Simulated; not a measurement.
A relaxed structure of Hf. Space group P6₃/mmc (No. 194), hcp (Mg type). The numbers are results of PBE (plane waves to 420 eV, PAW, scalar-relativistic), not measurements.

Space group P6₃/mmc (No. 194); a = 3.204 Å, b = 3.204 Å, c = 5.069 Å, α = 90.00°, β = 90.00°, γ = 120.00°

| atom | site | symmetry | x | y | z |
|---|---|---|---|---|---|
| Hf | 2c | -6m2 | 0.3333 | 0.6667 | 0.2500 |

* **Volume per atom**: 22.54 Å³
* **Band gap**: no gap (metallic)
* **Density of states at the Fermi level**: about 0.68 states/eV/atom (0.05 eV Fermi–Dirac broadening, 17×17×9 k-mesh)
* **Shortest distances**: Hf–Hf 3.14 Å
* **k-mesh**: 17×17×9

No spin polarisation in the result.

The run could not lose the symmetry of its start.
